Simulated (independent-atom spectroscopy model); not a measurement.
Model calculation of the refractive index n = 1 − δ + i β from Henke atomic scattering factors, independent atoms; the tables cover 30 eV to 30 keV.

The intended calculation: DyVO₃, density 7.736 g/cm³, photon energy 12398.4 eV.

Q: This was typed. What does the program do?

```yaml
formula: Dy3VO
density: 7.736   # g/cm3
photon_energy: 12398.4   # eV
```

A: It runs and returns δ = 8.549e-06, β = 9.234e-07. The atom counts were typed in reverse order, Dy₃VO for DyVO₃. The sound input gives δ = 9.000e-06 and β = 7.103e-07.
